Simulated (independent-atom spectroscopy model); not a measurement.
# X-ray reflectivity of Al / SiO₂

Simulated: specular X-ray reflectivity by Parratt recursion with Névot-Croce roughness and Henke factors; no beam divergence or background; θ is the grazing angle of incidence, not 2θ. Photon energy 8047.8 eV; layers from the top.

```csv
layer,density (g/cm³),thickness (nm),roughness of its top (nm)
Al,2.39,4.07,0.24
SiO₂,2.2,substrate,0.67
```

| θ (°) | log₁₀ R |
| --- | --- |
| 0.1 | -0.01 |
| 0.15 | -0.01 |
| 0.2 | -0.03 |
| 0.25 | -0.94 |
| 0.3 | -1.45 |
| 0.35 | -1.79 |
| 0.4 | -2.07 |
| 0.45 | -2.30 |
| 0.5 | -2.50 |
| 0.55 | -2.68 |
| 0.6 | -2.84 |
| 0.65 | -3.00 |
| 0.7 | -3.15 |
| 0.75 | -3.28 |
| 0.8 | -3.41 |
| 0.85 | -3.54 |
| 0.9 | -3.66 |
| 0.95 | -3.77 |
| 1 | -3.87 |
| 1.05 | -3.97 |
| 1.1 | -4.05 |
| 1.15 | -4.14 |
| 1.2 | -4.22 |
| 1.25 | -4.29 |
| 1.3 | -4.36 |
| 1.35 | -4.42 |
| 1.4 | -4.49 |
| 1.45 | -4.55 |
| 1.5 | -4.61 |
| 1.55 | -4.68 |
| 1.6 | -4.74 |
| 1.65 | -4.80 |
| 1.7 | -4.86 |
| 1.75 | -4.93 |
| 1.8 | -4.99 |
| 1.85 | -5.05 |
| 1.9 | -5.11 |
| 1.95 | -5.17 |
| 2 | -5.22 |
| 2.05 | -5.28 |
| 2.1 | -5.33 |
| 2.15 | -5.38 |
| 2.2 | -5.43 |
| 2.25 | -5.48 |
| 2.3 | -5.53 |
| 2.35 | -5.58 |
| 2.4 | -5.63 |
| 2.45 | -5.67 |
| 2.5 | -5.72 |
| 2.55 | -5.77 |

The reflectivity stays below one half from 0.25° on. Away from its ends the grid shows no minima deeper than 0.02 in log₁₀ R, and log₁₀ R is -5.8 at 2.55°.
